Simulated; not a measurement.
With DFT-LDA with PAW potentials, Bi2TeSe2 in the trigonal phase (R-3m; Bi on 6c, Te on 3a, Se on 6c) relaxes to a = 4.196 Å, c = 28.402 Å. Te has 6 nearest neighbours from 3.20 Å (octahedral); Se has 3 nearest neighbours from 2.85 Å (trigonal pyramidal). Against the elements it lies at -286 meV/atom, with no fitted shifts.

It is gapped at this level: 0.41 eV (direct). The valence maximum lies at Γ and the conduction minimum at Γ. Electrons at the band edge weigh 0.079, 0.079, 0.29 mₑ (principal values). The hole mass is 0.086, 0.086, 0.31 mₑ (principal values).

Without the LO–TO term the highest mode at Γ lies at 167 cm⁻¹.

The workflow started from a Materials Project entry (that database holds measured and hypothetical structures alike); the Crystallography Open Database files this formula in space group No. 166, but the cells were not matched. Its standing as an ambient phase is unchecked. Symmetry was held in the LDA relaxation; whether a distortion lowers the energy is not shown. A crystal of weakly bound layers computed without a dispersion correction: the cell and the soft elastic constants depend strongly on that. The references are the lowest solids computed at this level, not always the standard phases. Scalar-relativistic: spin–orbit coupling is off unless named, which matters more the heavier the elements.

Potentials: the later of the program's two PAW sets.
